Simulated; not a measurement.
A starting guess for GeW:

```
CELL_PARAMETERS angstrom
      2.20600    -5.82943     0.00000
      2.20600     5.82943     0.00000
      0.00000     0.00000     4.34741
ATOMIC_POSITIONS crystal
  Ge 0.56400 0.43600 0.75000
  Ge 0.43600 0.56400 0.25000
  W  0.85475 0.14525 0.75000
  W  0.14525 0.85475 0.25000
```

Problem. What pressure and largest force component does PBE (plane waves, PAW) find here?

Solution. -24.8 GPa and 1.25 eV/Å.

Problem. Cell and atoms are relaxed under the start's symmetry. What changes?

Solution. The volume shrinks by 43.3 % and the energy changes by -2378 meV/atom; space group Cmcm. Structure at the end of this first relaxation, on a coarse k-mesh:
```
CELL_PARAMETERS angstrom
      1.58597    -4.56701     0.00000
      1.58597     4.56701     0.00000
      0.00000     0.00000     4.37987
ATOMIC_POSITIONS crystal
  Ge 0.59712 0.40288 0.75000
  Ge 0.40288 0.59712 0.25000
  W  0.87259 0.12741 0.75000
  W  0.12741 0.87259 0.25000
```

A made-up cell: these elements were put on the sites of a structure type; neither database checked (COD, Materials Project) lists it. Whether it is the stable phase at ambient conditions was not checked. The cell was relaxed with PBE under the symmetry of its start; its stability against distortions is not shown here. No spin polarisation was allowed. Scalar-relativistic: spin–orbit coupling is off unless named, which matters more the heavier the elements.

Potentials: the later of the program's two PAW sets.
